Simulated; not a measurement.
hypothetical Rh (diamond)

```
CELL_PARAMETERS angstrom
      0.00000     5.51310     5.51310
      2.75655     0.00000     2.75655
      2.75655     2.75655     0.00000
ATOMIC_POSITIONS crystal
  Rh 0.37500 0.75000 0.75000
  Rh 0.87500 0.75000 0.75000
  Rh 0.25000 0.50000 0.50000
  Rh 0.75000 0.50000 0.50000
```

The atoms are displaced by Q × the pattern below (from a DFPT mode at L = (0.5, 0.0, 0.0), largest move 1; Q in Å), at fixed cell. (q is in reciprocal vectors of the primitive cell; the cell shown is doubled to hold the pattern.)

```json
[
 {"atom": "Rh1", "x": "-0.577", "y": "0.577", "z": "0.577"},
 {"atom": "Rh2", "x": "0.577", "y": "-0.577", "z": "-0.577"},
 {"atom": "Rh3", "x": "0.577", "y": "-0.577", "z": "-0.577"},
 {"atom": "Rh4", "x": "-0.577", "y": "0.577", "z": "0.577"}
]
```

Method: PBE (plane waves to 420 eV, PAW, scalar-relativistic). k mesh 15×15×15 (Γ-centred), Fermi-Dirac smearing 0.05 eV. The energy includes the smearing's −TS. With partly filled bands, energies and forces of such displacements shift with the k mesh and the smearing. Rh is run without spin polarisation. Rh was placed on the diamond prototype; in this space group it isn't among the measured cells at hand, so it is a hypothetical phase, unless it forms under other conditions; the measured ambient cells at hand have space group No. 225. Rh was relaxed with its symmetry unable to fall. ΔE is measured from the undisplaced structure. The last digit holds for this mesh only.

```csv
Q (Å),ΔE (meV/cell)
-0.1000,withheld
-0.0833,155.4
-0.0667,100.8
-0.0500,57.3
-0.0333,25.7
-0.0167,6.4
0.0000,0.0
0.0167,6.4
0.0333,25.7
0.0500,57.3
0.0667,100.8
0.0833,155.4
0.1000,withheld
```

### Question
Fit an even polynomial form (powers 2, 4) to the given rows and predict ΔE at Q = -0.1000.

### Answer
Least squares on the 11 given rows: ΔE = (23190)·Q² + (-115900)·Q⁴, in meV/cell with Q in Å; root-mean-square residual 0.08 meV/cell. At -0.1000 the fit gives 220.3 meV/cell; the calculation gives 220.0 meV/cell, so the extrapolation is off by 0.3 (+0.1 %). The quadratic term alone would give 231.9 meV/cell.

(For displaced atoms, the force is minus the slope of the energy, and its curvature is a force constant, which sets phonon frequencies.)
